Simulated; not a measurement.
An input:

Input:
```yaml
crystal:
  lattice:
    - [3.1972497909, 0.0, 0.0]
    - [-1.5986248954, 2.7688995411, 0.0]
    - [0.0, 0.0, 5.051574878]
  atoms:
    - { symbol: Hf, position: [0.3333333333, 0.6666666667, 0.75] }
    - { symbol: Hf, position: [0.6666666667, 0.3333333333, 0.25] }
kpoints:
  mp_grid: { grid: [15, 15, 8] }
hamiltonian:
  xc: r2scan
  pseudopotentials: { kind: paw }
scf:
  occupations: { method: gaussian, width: 0.1 }
relax:
  f_tol: 0.01
  max_steps: 60
  cell: { stress_tol: 0.008 }
output: { eigenvalues: true }
```

### Question
How many symmetry operations and irreducible k-points will the run report?

### Answer
24 operations, 135 of 1800 k-points.

### Question
With a cutoff of 500 eV, how many plane waves at Γ?

### Answer
1117.

It took roughly 60 core-seconds on shared server cores.

Space group P6_3/mmc (hcp (Mg type)). The cell was relaxed with r²SCAN under the symmetry of its start. The run is not spin-polarised. Scalar-relativistic: spin–orbit coupling is off unless named, which matters more the heavier the elements.

Potentials: the later of the program's two PAW sets.

The program is a plane-wave DFT code.
